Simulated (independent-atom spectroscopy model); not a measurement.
# Data sheet for Y₄C₇ from an independent-atom model

Density 4.587 g/cm³ (from a DFT-relaxed cell); formula mass 440 g/mol; mass fractions Y 80.9 %, C 19.1 %.

**Ion backscattering.** Calculated for a thin film: kinematic factor at the mean atomic weight, Rutherford cross section in the laboratory frame with L'Ecuyer screening, area = atoms × cross section. Energy loss, isotope splitting and nuclear resonances are left out, resolution is ideal, and atoms about as light as the ion give no peak.

Conditions: 0.1 MeV ¹H ions, scattering angle 165°.

```csv
energy (keV),assignment,relative intensity,kinematic factor,cross section (b/sr)
71.9,C,4.3,0.7185,4.74
95.6,Y,100.0,0.9564,191
```

**Neutron scattering length density.** Computed from tabulated neutron scattering lengths and cross sections; absorption goes as the wavelength, and magnetic scattering is left out.

Wavelength 1.798 Å.

| Quantity | Value |
| --- | --- |
| Scattering length density | 4.87 × 10⁻⁶ Å⁻² |
| Critical q | 0.0156 Å⁻¹ |
| Absorption coefficient | 0.0323 cm⁻¹ |
| Incoherent coefficient | 0.00381 cm⁻¹ |
| N × coherent cross section (no crystal structure) | 0.434 cm⁻¹ |
| 1/e length, absorption and incoherent | 277 mm |
| X-ray scattering length density at Cu Kα (rₑNΣf₁, Henke) | 34.9 × 10⁻⁶ Å⁻² |
